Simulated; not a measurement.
Simulated powder pattern, Ag Kα, λ = 0.560885 Å (kinematic, ideal powder, no thermal factors, no anomalous dispersion; the 30 strongest lines at most, above 1 %, up to 2θ = 30°):

```
2θ (°)  d (Å)  I/Imax (%)
------  -----  ----------
7.17    4.485          25
8.37    3.842          31
11.03   2.918         100
11.85   2.717          40
13.86   2.324          35
14.37   2.242          12
16.65   1.937          19
16.79   1.921          26
18.28   1.766          11
18.66   1.729          27
18.79   1.718         9.4
20.13   1.605          41
21.63   1.495         2.8
22.17   1.459          15
23.23   1.393          14
23.73   1.364          14
23.83   1.358         8.8
24.73   1.310         4.4
24.91   1.300         5.0
25.30   1.281         2.2
26.33   1.232         9.3
26.69   1.215         8.6
27.50   1.180         5.4
27.67   1.173         9.7
27.93   1.162         7.4
28.80   1.128          15
28.97   1.121         1.2
29.21   1.112         3.9
```

The pattern belongs to a structure relaxed with r²SCAN in a plane-wave PAW code.

The compound is TiPbO3.

Give the crystal system and the lattice parameters.

tetragonal, P4mm; a = 3.842 Å, c = 4.485 Å.

Its axis ratio c/a = 1.17 departs by over 6 % from that of the usual cell of this phase: another minimum, or an error of the functional. The cell was relaxed with r²SCAN under the symmetry of its start; phonons on a q-mesh show no instability. The run is not spin-polarised. Spin–orbit coupling is left out wherever it is not named.

Potentials: the later of the program's two PAW sets.
